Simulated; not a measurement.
Formation energy of ThB in the CrB-type structure

Method: PBE, scalar-relativistic; no spin polarisation; PAW, 420 eV, Γ-centred 10×10×10 mesh, 0.05 eV Gaussian smearing. The datasets are the program's generated set soft_2.

This is a trial structure made by placing the elements on a prototype's sites, so it needn't be the stable form.

The structure is orthorhombic, space group Cmcm (No. 63). The conventional cell has a = 3.694 Å, b = 13.516 Å, c = 3.261 Å, α = 90.00°, β = 90.00°, γ = 90.00°. Around Th (site symmetry m2m) lie 6 B at 2.73 to 2.79 Å. B (site symmetry m2m) has 2 B at 1.77 Å as nearest neighbours. (Shells end 15 % past the nearest neighbour.)

The elements were computed in their standard states with the same datasets, cutoff and functional (metals past bismuth relaxed, though not below 94.5 % of their measured volumes, the rest of the way estimated from pressure and bulk modulus). Total energies depend on the potentials used, so only differences within one code and one set of settings carry meaning.

Energy of the relaxed cell (4 atoms, smearing extrapolated to zero): -26780.358 eV. Elements, in eV/atom: Th -13233.677, B -155.914.

What is the formation energy?

[-26780.358 − (2 × -13233.677 + 2 × -155.914)] / 4 = -0.29 eV/atom, or -28 kJ per mole of atoms.

The value is for 0 K, without zero-point energy. A negative value shows stability against the elements alone, not against other compounds or structures.

For elements this heavy, spin–orbit coupling would shift levels and gaps; it isn't included here.

Wall-clock times with 4 atoms in the input, where recorded: PBE fixed-volume relaxation (7 runs), 65 s to 1.7 min each; PBE single point, 84 s. They ran on 2 threads (processor not recorded). Each time covers all that its run computed. The program was a development build.
